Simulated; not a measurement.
Relaxed MgSe (rock salt):

```yaml
crystal:
  lattice:
    - [0.00000, 2.73611, 2.73611]
    - [2.73611, 0.00000, 2.73611]
    - [2.73611, 2.73611, 0.00000]
  atoms:
    - { symbol: Se, position: [0.00000, 0.00000, 0.00000] }
    - { symbol: Mg, position: [0.50000, 0.50000, 0.50000] }
```

In this cell atom 1 (Se, nearest neighbour Mg at 2.736 Å; its periodic images, 3.9 Å or more away, move with it) is moved by s along Cartesian z, unit vector (0.000, 0.000, 1.000); all other atoms and the cell stay fixed.

The numbers are results of r2SCAN (plane waves to 500 eV, PAW, scalar-relativistic), not measurements. k mesh 8×8×8 (Γ-centred), Fermi-Dirac smearing 0.05 eV. Energies are smeared free energies. MgSe was relaxed with its symmetry unable to fall. The zero of ΔE is the undisplaced structure.

```tsv
s (Å)	ΔE (meV/cell)
-0.550	withheld
-0.440	358
-0.330	167
-0.220	63
-0.110	14
0.000	0
0.110	14
0.220	63
0.330	167
0.440	358
0.550	withheld
```

### Question
Fit an even polynomial form (powers 2, 4) to the given rows and predict ΔE at s = -0.550.

### Answer
Least squares on the 9 given rows: ΔE = (1124)·s² + (3747)·s⁴, in meV/cell with s in Å; root-mean-square residual 0.1 meV/cell. At -0.550 the fit gives 683 meV/cell; the calculation gives 688 meV/cell, so the extrapolation is off by -5 (-0.7 %). The quadratic term alone would give 340 meV/cell.

(For displaced atoms, the force is minus the slope of the energy, and its curvature is a force constant, which sets phonon frequencies.)
